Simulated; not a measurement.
An input:

Input:
```yaml
crystal:
  lattice:
    - [-1.6559453728, 1.6559453728, 1.6559453728]
    - [1.6559453728, -1.6559453728, 1.6559453728]
    - [1.6559453728, 1.6559453728, -1.6559453728]
  atoms:
    - { symbol: Nb, position: [0.0, 0.0, 0.0] }
kpoints:
  mp_grid: { grid: [17, 17, 17] }
basis: { xc_grid: 2 }
hamiltonian:
  xc: pbe
  pseudopotentials: { paw: { folder: ./paw }, kind: paw }
scf:
  occupations: { method: gaussian, width: 0.1 }
relax:
  f_tol: 0.01
  max_steps: 60
  cell: { stress_tol: 0.015 }
output: { eigenvalues: true }
```

Q: How many symmetry operations and irreducible k-points will the run report?

A: 48 operations, 165 of 4913 k-points.

Q: With a cutoff of 420 eV, how many plane waves at Γ?

A: 369.

It took about 9 core-seconds (a rough figure) on shared server cores.

Space group Im-3m (bcc (W type)). The PBE relaxation kept the symmetry of its start. No spin polarisation was allowed.

Potentials: the earlier of the program's two PAW sets.

The program is a plane-wave DFT code.
